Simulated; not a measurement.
Data:

AlN (zinc blende, F-43m), a = 4.378 Å, b = 4.378 Å, c = 4.378 Å, α = 90.00°, β = 90.00°, γ = 90.00°; the cell used has 2 atoms.

This is the PBEsol-relaxed structure.

Question: All from DFT-PBEsol with PAW potentials, unless another level is named. Predict the Born charges (a third of the trace).

Answer: Al +2.55, N -2.55 e.

Question: And the electronic dielectric constant ε∞ (DFPT)?

Answer: 4.65.

The cell was relaxed with PBEsol under the symmetry of its start.

Potentials: the later of the program's two PAW sets.
